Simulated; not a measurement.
With the unnamed program at the PBE+D3(BJ) level (PAW), Si in the hexagonal phase (P6_3/mmc; Si on 4f) relaxes to a = 3.817 Å, c = 6.312 Å. Si has 4 nearest neighbours from 2.34 Å (tetrahedral).

It is gapped at this level: 0.39 eV (indirect). The valence maximum lies at Γ and the conduction minimum at M (3 equivalent valleys).

The bulk modulus is 90.0 GPa. The relaxed-ion elastic constants in GPa are C11 = 189, C12 = 53.8, C13 = 37.2, C33 = 216, C44 = 48.4. The elastic constants imply a Debye temperature near 627 K.

The workflow started from a Materials Project entry (that database holds measured and hypothetical structures alike); the Crystallography Open Database copy checked does not list it. It is not the phase usual at ambient conditions (space group No. 227). The PBE+D3(BJ) relaxation kept the symmetry of its start; whether a distortion lowers the energy is not shown.

Potentials: the later of the program's two PAW sets.
